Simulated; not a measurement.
CoW:
```cif
data_Co4W4
_chemical_formula_sum 'Co4 W4'
_space_group_name_H-M_alt 'Fm-3m'
_space_group_IT_number 225
_space_group_name_Hall '-F 4 2 3'
_cell_length_a 4.81988
_cell_length_b 4.81988
_cell_length_c 4.81988
_cell_angle_alpha 90.000
_cell_angle_beta 90.000
_cell_angle_gamma 90.000
loop_
_atom_site_label
_atom_site_type_symbol
_atom_site_symmetry_multiplicity
_atom_site_Wyckoff_symbol
_atom_site_fract_x
_atom_site_fract_y
_atom_site_fract_z
_atom_site_occupancy
Co1 Co 4 a 0.00000 0.00000 0.00000 1
W1 W 4 b 0.50000 0.50000 0.50000 1
```
(The calculation used a cell of 2 atoms; values per cell refer to that cell.)

Relaxed with PBEsol.

Which orbitals make up the states near the Fermi level at the PBEsol level (PAW)?

Within 0.5 eV of the Fermi level: W 5d 46 %, Co 3d 42 %, Co 4s 6 %. Projections are on Löwdin-orthogonalised atomic valence shells; empty p or d shells of many metals are not among them.

Tabulate the density of states.

States/eV per cell of 2 atoms, in 0.25 eV bins, energy from the Fermi level.

```tsv
E (eV)	total	Co 3d	W 5d	W 6s
-7.85	0.17	0.00	0.00	0.10
-7.60	0.20	0.00	0.01	0.11
-7.35	0.22	0.00	0.01	0.13
-7.10	0.25	0.01	0.02	0.14
-6.85	0.29	0.01	0.03	0.15
-6.60	0.33	0.01	0.04	0.17
-6.35	0.38	0.02	0.06	0.18
-6.10	0.45	0.02	0.09	0.20
-5.85	0.66	0.08	0.21	0.23
-5.60	1.20	0.23	0.52	0.29
-5.35	1.66	0.37	0.81	0.32
-5.10	1.99	0.53	1.00	0.29
-4.85	1.78	0.57	0.90	0.16
-4.60	1.75	0.64	0.88	0.06
-4.35	2.97	1.25	1.39	0.03
-4.10	2.75	1.24	1.08	0.01
-3.85	2.35	1.21	1.06	0.02
-3.60	3.65	1.87	1.63	0.07
-3.35	3.38	2.00	1.18	0.13
-3.10	2.95	1.79	0.99	0.09
-2.85	3.13	1.83	1.09	0.08
-2.60	4.17	2.51	1.35	0.09
-2.35	3.62	2.65	0.71	0.05
-2.10	2.90	2.13	0.57	0.04
-1.85	2.58	2.27	0.22	0.01
-1.60	4.09	3.48	0.46	0.06
-1.35	1.77	1.04	0.54	0.08
-1.10	1.55	0.82	0.52	0.06
-0.85	1.48	0.70	0.58	0.04
-0.60	1.39	0.61	0.62	0.02
-0.35	1.24	0.49	0.61	0.01
-0.10	2.49	1.09	1.06	0.01
0.15	2.88	1.27	1.28	0.02
0.40	2.54	1.02	1.28	0.02
0.65	2.50	0.88	1.42	0.02
0.90	1.52	0.56	0.85	0.01
1.15	1.08	0.39	0.63	0.00
1.40	5.42	1.31	4.01	0.02
1.65	3.05	0.61	2.32	0.02
1.90	1.69	0.17	1.29	0.11
2.15	1.45	0.17	0.99	0.14
2.40	1.23	0.17	0.77	0.13
2.65	1.32	0.20	0.76	0.11
2.90	1.03	0.18	0.54	0.08
3.15	1.01	0.17	0.48	0.16
3.40	0.96	0.17	0.43	0.19
3.65	1.03	0.17	0.41	0.23
3.90	0.73	0.08	0.22	0.19
4.15	0.60	0.03	0.12	0.15
4.40	0.54	0.03	0.10	0.13
4.65	0.52	0.02	0.08	0.12
```

The start of the workflow was typed in or built on a structure type; neither database checked (COD, Materials Project) lists it. Whether it is the stable phase at ambient conditions was not checked. Symmetry was held in the PBEsol relaxation. At this level the phase is mechanically unstable. The workflow began spin-polarised and lost its moments. Its formation energy is positive at this level, so the cell may be metastable or incomplete. Scalar-relativistic: spin–orbit coupling is off unless named, which matters more the heavier the elements.

Potentials: the earlier of the program's two PAW sets. The files were generated under PBE; for other functionals the program regenerates the frozen cores, and for LDA and PBEsol the local potential too.
